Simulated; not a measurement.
Input:

Input:
```yaml
crystal:
  lattice:
    - [3.0833403821, 0.0, 0.0]
    - [-1.541670191, 2.6702510994, 0.0]
    - [0.0, 0.0, 40.0]
  periodic: [true, true, false]
  atoms:
    - { symbol: N, position: [0.3333333333, 0.6666666667, 0.414553581] }
    - { symbol: Si, position: [0.6666666667, 0.3333333333, 0.4261949486] }
    - { symbol: N, position: [0.6666666667, 0.3333333333, 0.4696485599] }
    - { symbol: Hf, position: [0.0, 0.0, 0.5] }
    - { symbol: N, position: [0.3333333333, 0.6666666667, 0.5303514401] }
    - { symbol: Si, position: [0.3333333333, 0.6666666667, 0.5738050514] }
    - { symbol: N, position: [0.6666666667, 0.3333333333, 0.585446419] }
kpoints:
  mp_grid: { grid: [18, 18, 1] }
hamiltonian:
  xc: r2scan
  dispersion: d4
  pseudopotentials: { kind: paw }
scf:
  occupations: { method: gaussian, width: 0.005 }
relax:
  f_tol: 0.005
  max_steps: 150
output:
  eigenvalues: true
  stress: true
  write_potential: true
  volumetric_format: []
```

Output (shortened):

```
WARN output.stress: scf.convergence.dr2_threshold = 2.5e-8 eV (the default of a walk held to its f_tol) is looser than the 7e-10 eV advised for a printed …
Pseudopotential: N, paw, valence charge 5
Pseudopotential: Si, paw, valence charge 4
Pseudopotential: Hf, paw, valence charge 26
Functional definition: r2SCAN
Crystal: 7 atoms, lattice volume = 329.332 Å³
Basis set: ecut = 500 eV, 8461 PW (Γ), exchange–correlation on 96×96×1200 points (64 copies of the dense FFT grid, shifted against one another)
Bands: 34, of which v1, the nominal top of the filled ones, is band 27 counted from 1 (26 counted from 0)
Symmetry: 12 space group operations
Space group: P-3m1 (ITA 164), of the structure as read, at distance tolerance 6.9e-5 Å
k-points: 37 of 324
SCF 1 converged in 8 iterations: F = -18559.730920 eV  dr2 = 6.85e-8
relax step   1: F+E_penalty+E_count = -18559.73092018 eV  Δ(F+E_penalty+E_count) = +0.000e0 eV  max|allowed force component| = 5.106e-1 eV/Å  Δτ_max = 0.0000 Å  (8 SCF iters, dr2 threshold 6.25e-7 eV, accepted)
Crystal: 7 atoms, lattice volume = 329.332 Å³
SCF 2 converged in 5 iterations: F = -18559.740608 eV  dr2 = 1.36e-5
relax step   2: F+E_penalty+E_count = -18559.74060772 eV  Δ(F+E_penalty+E_count) = -9.688e-3 eV  max|allowed force component| = 2.136e-1 eV/Å  Δτ_max = 0.0484 Å  (5 SCF iters, dr2 threshold 1.63e-5 eV, accepted)
Crystal: 7 atoms, lattice volume = 329.332 Å³
SCF 3 converged in 5 iterations: F = -18559.745347 eV  dr2 = 2.01e-6
  Residual-converged pass: ⟨swp⟩=1.0  Hψ=1406  notcnv=0  max |occ|·‖R‖ = 7.0e-9 eV (tolerance 1.0e-8 eV)  dr2=2.01e-6  dr2_τ=2.20e-7  dr2_onsite=3.14e-7  max |Δocc| = 0.0e0
relax step   3: F+E_penalty+E_count = -18559.74534672 eV  Δ(F+E_penalty+E_count) = -4.739e-3 eV  max|allowed force component| = 5.102e-2 eV/Å  Δτ_max = 0.0152 Å  (5 SCF iters, dr2 threshold 2.85e-6 eV, accepted)
Crystal: 7 atoms, lattice volume = 329.332 Å³
SCF 4 converged in 4 iterations: F = -18559.745407 eV  dr2 = 1.40e-7
relax step   4: F+E_penalty+E_count = -18559.74540746 eV  Δ(F+E_penalty+E_count) = -6.075e-5 eV  max|allowed force component| = 1.965e-2 eV/Å  Δτ_max = 0.0010 Å  (4 SCF iters, dr2 threshold 1.63e-7 eV, accepted)
Crystal: 7 atoms, lattice volume = 329.332 Å³
SCF 5 converged in 5 iterations: F = -18559.745420 eV  dr2 = 8.18e-9
relax step   5: F+E_penalty+E_count = -18559.74542033 eV  Δ(F+E_penalty+E_count) = -1.286e-5 eV  max|allowed force component| = 3.735e-3 eV/Å  Δτ_max = 0.0007 Å  (5 SCF iters, accepted)
Crystal: 7 atoms, lattice volume = 329.332 Å³
SCF 6 converged in 2 iterations: F = -18559.745420 eV  dr2 = 1.95e-9
WARN: The output density's exchange-correlation potential varies sharply where the density is thin …
SCF converged after 2 iterations
Stability not checked: this state was not tested for a lower state beside it, because too few of the mixer's solves of this state at the end of the SCF gave a …
Free energy (F): -18559.745420 eV
Harris-Foulkes:  -18559.745420 eV  (|F-HF|=2.28e-9)
Internal energy: -18559.745420 eV  (E = F + TS)
E sigma→0 (E₀):  -18559.745420 eV
Fermi energy:    -5.787555 eV
--- Per-component energies (eV) ---
  E_band       = -1023.171741
  E_kinetic    = 1044.184404
  E_local      = -255915.108094  (includes V_loc(G=0)·N_el)
  E_nonlocal   = -1023.109608
  E_hartree    = 127118.768552
  E_xc         = -629.674763
  E_vxc        = -738.875723  (∫ρ·V_xc dr)
  E_paw        = -8508.748799  (= ΣΔE_a)
  E_vpaw       = 1333.201848  (= ΣTr[D̂ρ^β])
  E_aug_tail   = 0.000085  (compensation charges beyond the density's cutoff)
  E_vtau       = 39.004037  (kinetic-family band-sum trace: ∫τ·v_τ [+ j·A + Jᵃ·Aᵃ] dr)
  E_ewald      = 119354.465660
  E_disp       = -0.573254  (pairwise vdW)
  E_core_change = 0.050398  (= ΣΔE_core)
  E_smearing   =  0.000000  (= −TS)
  E_closure    = 0.000000  (closes the sum)
  Σ components = -18559.745420   (vs F -18559.745420, Δ=0.00e0)
--- Forces (eV/Å), atoms counted from 1 ---
  atom   1  N      0.00000000     0.00000000     0.00170899
  atom   2  Si     0.00000000     0.00000000     0.00178736
  atom   3  N      0.00000000     0.00000000    -0.00375262
  atom   4  Hf     0.00000000     0.00000000     0.00000000
  atom   5  N      0.00000000     0.00000000     0.00375262
  atom   6  Si     0.00000000     0.00000000    -0.00178736
  atom   7  N      0.00000000     0.00000000    -0.00170899
  max |Σ_I F_I| component: 3.24e-17 eV/Å
--- 2D stress c σ (N/m, compression-positive) ---
      -11.163031       0.000000       0.000000
        0.000000     -11.163031       0.000000
        0.000000       0.000000       0.000000
  P = ½ c Tr σ = -11.1630 N/m
--- Band table (eV; the first three rows and the last of 37) ---
  k-point 0: bands = ["-68.8981", "-37.1619", "-36.6382", "-36.6382", "-24.2743", "-24.0697", "-21.9861", "-20.6309", "-17.2413", "-17.2123", "-17.2123", "-17.1849", "-17.1389", "-17.1389", "-17.1113", "-13.7427", "-11.1205", "-9.8633", "-9.8633", "-9.4265", …
  k-point 1: bands = ["-68.8960", "-37.1544", "-36.6727", "-36.6450", "-24.2267", "-24.0292", "-21.9385", "-20.6442", "-17.2387", "-17.2113", "-17.2105", "-17.1839", "-17.1413", "-17.1392", "-17.1146", "-13.6870", "-11.2608", "-9.9034", "-9.8682", "-9.6872", …
  k-point 2: bands = ["-68.8901", "-37.1328", "-36.7705", "-36.6645", "-24.0865", "-23.9094", "-21.8037", "-20.6827", "-17.2313", "-17.2078", "-17.2053", "-17.1811", "-17.1477", "-17.1404", "-17.1235", "-13.5335", "-11.5686", "-10.3728", "-10.2733", …
  k-point 36: bands = ["-68.8206", "-37.3596", "-37.3596", "-36.8738", "-21.6031", "-21.6031", "-21.1576", "-21.1576", "-17.2243", "-17.1804", "-17.1804", "-17.1585", "-17.1550", "-17.1161", "-17.1161", "-14.3818", "-14.3818", "-13.3124", "-13.1957", …
  ° read free of the cell's end (the report's vacuum.weakly_bound_levels)
--- Relaxed structure (5 steps of the walk, 5 accepted, 0 SCFs on fresh bases) ---
  F+E_penalty+E_count = -18559.74542033 eV   max|allowed force component| = 3.735e-3 eV/Å
  cell:  # Å, volume = 329.3317 Å³
    - [3.083340382092484, -2.8867408277026483e-11, 0.0]
    - [-1.541670191021242, 2.6702510994209425, 0.0]
    - [0.0, 0.0, 40.0]
  atoms:
    - { symbol: N, position: [0.3333333333333333, 0.6666666666666666, 0.415392828678849] }
    - { symbol: Si, position: [0.6666666666666666, 0.3333333333333333, 0.4266766964260503] }
    - { symbol: N, position: [0.6666666666666666, 0.3333333333333333, 0.47021612864616585] }
    - { symbol: Hf, position: [0.0, 0.0, 0.49999999999999994] }
    - { symbol: N, position: [0.3333333333333333, 0.6666666666666666, 0.5297838713538341] }
    - { symbol: Si, position: [0.3333333333333333, 0.6666666666666666, 0.5733233035739497] }
    - { symbol: N, position: [0.6666666666666666, 0.3333333333333333, 0.584607171321151] }
```

Cost: about 5 core-minutes (a rough figure) on shared cores.

This run is a variant of the relaxed cell: strain +2 % along x, +2 % along y, atoms relaxed.

The layer was typed in or built on a layer type; whether it exists free-standing was not checked. The strained cell keeps its size and symmetry.

Potentials: the later of the program's two PAW sets.

The program is a plane-wave DFT code.
